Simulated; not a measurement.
Starting cell, Mg3Sb2 (A-La2O3 type, space group P-3m1):

```yaml
crystal:
  lattice:
    - [4.55082, 0.00000, 0.00000]
    - [-2.27541, 3.94112, 0.00000]
    - [0.00000, 0.00000, 7.18056]
  atoms:
    - { symbol: Sb, position: [0.33333, 0.66667, 0.22416] }
    - { symbol: Sb, position: [0.66667, 0.33333, 0.77584] }
    - { symbol: Mg, position: [0.00000, 0.00000, 0.00000] }
    - { symbol: Mg, position: [0.33333, 0.66667, 0.63261] }
    - { symbol: Mg, position: [0.66667, 0.33333, 0.36739] }
```

In each cell atom 2 (Sb, nearest neighbour Mg at 2.822 Å; its periodic images, 4.6 Å or more away, move with it) moves by s·(0.577, 0.577, 0.577) (along Cartesian [111]), the rest being held.

These are PBEsol (plane waves to 420 eV, PAW, scalar-relativistic) values and carry that method's errors. k mesh 10×10×6 (Γ-centred), Fermi-Dirac smearing 0.05 eV. Energies are smeared free energies. Mg3Sb2 was relaxed with its symmetry unable to fall. Spin-orbit coupling is left out, though Sb is heavy. ΔE is measured from the undisplaced structure.

```json
[
 {"s (Å)": "-0.280", "ΔE (meV/cell)": "179.9"},
 {"s (Å)": "-0.224", "ΔE (meV/cell)": "113.9"},
 {"s (Å)": "-0.168", "ΔE (meV/cell)": "63.4"},
 {"s (Å)": "-0.112", "ΔE (meV/cell)": "27.9"},
 {"s (Å)": "-0.056", "ΔE (meV/cell)": "6.9"},
 {"s (Å)": "0.000", "ΔE (meV/cell)": "0.0"},
 {"s (Å)": "0.056", "ΔE (meV/cell)": "6.7"},
 {"s (Å)": "0.112", "ΔE (meV/cell)": "26.7"},
 {"s (Å)": "0.168", "ΔE (meV/cell)": "59.4"},
 {"s (Å)": "0.224", "ΔE (meV/cell)": "104.7"},
 {"s (Å)": "0.280", "ΔE (meV/cell)": "162.3"}
]
```

### Question
What force constant k = d²E/ds² at s = 0 does the table give?

### Answer
4.3 eV/Å². It is the second difference of the nearest points, corrected with the next pair.

### Question
With k = 4.35 eV/Å² from the forces, is the well harmonic out to s = 0.280 Å?

### Answer
½ks² = 170.3 meV/cell against the computed 162.3 meV/cell, so the well is close to harmonic there.

(A displaced cell: forces are minus the slopes of the energy, force constants its curvatures, and phonons follow from these.)
